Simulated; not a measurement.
A relaxed structure of WC. Calculation: r2SCAN (plane waves to 500 eV, PAW, scalar-relativistic).

```cif
data_CW
_chemical_formula_sum 'W1 C1'
_space_group_name_H-M_alt 'P 1'
_space_group_IT_number 1
_cell_length_a 2.91259
_cell_length_b 2.91259
_cell_length_c 2.83672
_cell_angle_alpha 90.000
_cell_angle_beta 90.000
_cell_angle_gamma 120.000
loop_
_space_group_symop_operation_xyz
  'x, y, z'
loop_
_atom_site_label
_atom_site_type_symbol
_atom_site_fract_x
_atom_site_fract_y
_atom_site_fract_z
_atom_site_occupancy
W1 W 0.00000 0.00000 0.50000 1
C1 C 0.33333 0.66667 0.00000 1
```

### Question
Determine the symmetry and give the standard cell with its independent sites.

### Answer
Space group P-6m2 (No. 187); a = b = 2.913 Å, c = 2.837 Å, α = β = 90.00°, γ = 120.00°

```csv
atom,site,symmetry,x,y,z
W,1b,-6m2,0.0000,0.0000,0.5000
C,1c,-6m2,0.3333,0.6667,0.0000
```

This is the AFLOW prototype AB_hP2_187_d_a (B_h, as in WC).

### Question
Give the shortest distances between elements (the closest pairs, up to four, under 3.6 Å).

### Answer
C–W 2.20 Å; W–W 2.84 Å; C–C 2.84 Å.

The volume per atom is 10.42 Å³, the band gap comes out as no gap (metallic) and the density of states at the Fermi level is about 0.13 states/eV/atom (0.05 eV Fermi–Dirac broadening, 18×18×16 k-mesh).

No spin polarisation in the result.

It was reached from a disturbed copy of a Pm-3m (No. 221) cell (CsCl type), against which it lies -0.97 eV/atom.
